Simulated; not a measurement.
A starting guess for Mo:

```xyz
1
Lattice="-1.5750 1.5750 1.5750 1.5750 -1.5750 1.5750 1.5750 1.5750 -1.5750" Properties=species:S:1:pos:R:3 pbc="T T T"
Mo     0.0000     0.0000     0.0000
```

Problem. What pressure does PBE+D3(BJ) (plane waves, PAW) find here?

Solution. -4.7 GPa.

Problem. Cell and atoms are relaxed under the start's symmetry. What changes?

Solution. The volume shrinks by 1.7 % and the energy changes by -4 meV/atom; space group Im-3m. Structure at the end of this first relaxation, on a 15×15×15 k-mesh:
```xyz
1
Lattice="-1.5659 1.5659 1.5659 1.5659 -1.5659 1.5659 1.5659 1.5659 -1.5659" Properties=species:S:1:pos:R:3 pbc="T T T"
Mo     0.0000     0.0000     0.0000
```

Symmetry was held in the PBE+D3(BJ) relaxation. No spin polarisation was allowed. The pairwise dispersion correction was not fitted to metals.

Potentials: the earlier of the program's two PAW sets.
